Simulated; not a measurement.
Relaxed-ion elastic tensor of Cu3Au (Cu3Au type, Pm-3m) in GPa (Voigt order), r²SCAN in a plane-wave PAW code; density 12.35 g/cm³, 13.03 Å³ per atom.

|  | 1 | 2 | 3 | 4 | 5 | 6 |
|---|---|---|---|---|---|---|
| 1 | 202 | 142 | 142 | 0.0 | 0.0 | 0.0 |
| 2 | 142 | 202 | 142 | 0.0 | 0.0 | 0.0 |
| 3 | 142 | 142 | 202 | 0.0 | 0.0 | 0.0 |
| 4 | 0.0 | 0.0 | 0.0 | 73.3 | 0.0 | 0.0 |
| 5 | 0.0 | 0.0 | 0.0 | 0.0 | 73.3 | 0.0 |
| 6 | 0.0 | 0.0 | 0.0 | 0.0 | 0.0 | 73.3 |

Is the crystal mechanically stable?

Yes: the smallest eigenvalue of C is 60.1 GPa.

Work out the Voigt, Reuss and Hill averages.

K_V = 162, K_R = 162, K_H = 162; G_V = 56.0, G_R = 46.5, G_H = 51.2 GPa.

Give Young's modulus, Poisson's ratio, Pugh's ratio and the universal anisotropy index.

E = 9KG/(3K + G) = 139 GPa; ν = 0.36; K/G = 3.15 (ductile by the Pugh limit of 1.75); A_U = 5G_V/G_R + K_V/K_R − 6 = 1.02.

Estimate the sound speeds and the Debye temperature.

v_l = √((K + 4G/3)/ρ) = 4310 m/s, v_t = √(G/ρ) = 2040 m/s, mean 2290 m/s; Θ = (h/k)(3n/4πV)^(1/3) v_m = 290 K.

Give the Zener ratio and Young's modulus along [100], [110] and [111].

A = 2C44/(C11 − C12) = 2.44; 1/E = S11 − 2(S11 − S12 − S44/2)Γ with Γ = 0, 1/4, 1/3 gives 84.8, 145, 191 GPa.

Solve the Christoffel equation for the three sound speeds along [100], [110], [111].

Eigenvalues of C_ijkl n_j n_l equal ρv². In km/s, slowest first: [100] 2.44, 2.44, 4.04; [110] 1.56, 2.44, 4.45; [111] 1.90, 1.90, 4.58.

The cell was relaxed with r²SCAN under the symmetry of its start. No spin polarisation was allowed. As this level gives no gap, shear constants depend on the k-mesh and smearing (Fermi–Dirac, 0.1 eV here). Scalar-relativistic: spin–orbit coupling is off unless named, which matters more the heavier the elements.

Potentials: the earlier of the program's two PAW sets. The files were generated under PBE; for other functionals the program regenerates the frozen cores, and for LDA and PBEsol the local potential too.
